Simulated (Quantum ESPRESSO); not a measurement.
Field gradients of CaHClO from PBE PAW (JTH datasets; density from pw.x of a modified build of Quantum ESPRESSO, gradients reconstructed from it by a script). The input of pw.x:

```
&CONTROL
  calculation = 'scf'
  prefix = 'x'
  pseudo_dir = './pseudo'
  outdir = './out'
  tprnfor = .true.
/
&SYSTEM
  ibrav = 0
  nat = 8
  ntyp = 4
  ecutwfc = 60
  ecutrho = 240
  occupations = 'fixed'
  nbnd = 28
/
&ELECTRONS
  conv_thr = 1e-11
/
ATOMIC_SPECIES
Ca 40.078 Ca.GGA_PBE-JTH.UPF
H 1.008 H.GGA_PBE-JTH.UPF
Cl 35.450 Cl.GGA_PBE-JTH.UPF
O 15.999 O.GGA_PBE-JTH.UPF
CELL_PARAMETERS angstrom
    3.869840108868     0.000000000000     0.000000000000
   -1.934920054434     3.351379842863     0.000000000000
    0.000000000000     0.000000000000     9.809830000000
ATOMIC_POSITIONS crystal
Ca     0.333333000000     0.666667000000     0.000070000000
Ca     0.666666333333     0.333333666667     0.500070000000
H     -0.000000333333     0.000000333333     0.166940000000
H     -0.000000333333     0.000000333333     0.666940000000
Cl     0.333333000000     0.666667000000     0.316670000000
Cl     0.666666333333     0.333333666667     0.816670000000
O     -0.000000333333     0.000000333333     0.068120000000
O     -0.000000333333     0.000000333333     0.568120000000
K_POINTS automatic
7 7 3 0 0 0
```
The geometry is a computed Materials Project entry, not a measured one. It is CaHClO in P6₃mc; whether this form has been observed was not checked. Stability against distortions was not tested. Forces on the atoms reach 0.34 eV/Å at this level.

Vzz is the sum of three terms, each taken along its main axis: the smooth valence density, the ions (nucleus and frozen core) with the augmentation charges of all other spheres, and the all-electron minus smooth density in the atom's own sphere. The split hangs on the datasets.  Cores are frozen. Against all-electron runs on small test molecules, this scheme's |Vzz| missed by −3 to +1 % on H, −3 to −9 % on Cl, −2 to +6 % on O. Ca had no test against all-electron runs.

```tsv
site	smooth valence density	ions and other spheres	own sphere	Vzz (a.u.)
Ca (atoms 1, 2)	0.131	-0.128	___	___
H (atoms 3, 4)	-1.339	1.785	___	___
Cl (atoms 5, 6)	-0.089	0.101	___	___
O (atoms 7, 8)	0.163	0.126	___	___
```

Task: Complete the blanks.

Result: 
- Ca (atoms 1, 2), own sphere: 0.394
- Ca (atoms 1, 2), Vzz (a.u.): 0.398
- H (atoms 3, 4), own sphere: -0.004
- H (atoms 3, 4), Vzz (a.u.): 0.442
- Cl (atoms 5, 6), own sphere: 0.172
- Cl (atoms 5, 6), Vzz (a.u.): 0.183
- O (atoms 7, 8), own sphere: 0.886
- O (atoms 7, 8), Vzz (a.u.): 1.175
